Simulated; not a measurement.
Computed with an electronic-structure code (plane waves, PAW, 600 eV cutoff): PBEsol, scalar-relativistic, no spin polarisation, 12×12×12 k-mesh, Gaussian smearing of 0.05 eV. The datasets are the program's generated set soft_2.

A crystal of composition XSi2, relaxed at this level of theory, gives this pattern between 10° and 80°.

Cu Kα1 powder pattern (kinematic, no thermal factors).
```
2θ (°)  relative intensity
 14.99                  56
 26.42                 100
 30.25                  28
 34.16                  81
 36.09                  41
 39.28                  24
 46.08                   6
 46.26                  16
 47.78                  32
 51.96                  15
 54.39                  10
 59.22                  23
 59.88                  11
 60.85                  19
 61.31                  15
 62.91                   2
 63.66                  28
 71.94                   7
 72.08                   9
 74.72                   6
 76.55                   5
 77.59                   4
 78.55                   4
```

Which lattice and cell does the pattern come from?

Tetragonal, space group I4/mmm (No. 139), a = 3.517 Å, b = 3.517 Å, c = 11.810 Å, α = 90.00°, β = 90.00°, γ = 90.00°. The line positions fix the lattice at most, not the space group, and lines under 1 % of the strongest aren't listed; this is the group of the computed cell.

The calculation on XSi2, where X is one element, gave:

* Band gap: zero (metallic)
* Density of states at the Fermi level: 0.37 states/(eV·atom)
* Formation energy from the elements (0 K, uncorrected): -0.02 eV/atom
* Bulk modulus (Birch–Murnaghan): 58 GPa
* Pressure derivative B0′: 4.4

Sites: X on 2a, Si on 4e.

Which element is X?
A. Th
B. Fr
C. Ra
D. Ac

C. X is Ra, so the compound is RaSi2.

The structure was built from a prototype; whether the compound forms in it isn't claimed.

No spin–orbit coupling, a notable omission for heavy elements.

Wall times with 3 atoms in the input, where recorded: PBEsol fixed-volume relaxation (4 runs), 48 to 54 s each; PBEsol single point, 52 s. They ran on 4 threads of Arm Neoverse N1. Launch command: `dft run input.yaml --threads 4 --pin off --max-ram 4096MiB --backend cpu --events-out ev --progress --plain --runs-dir out`. This isn't a like-for-like benchmark. The hosts were shared, so the times are rough. The program was a development build.
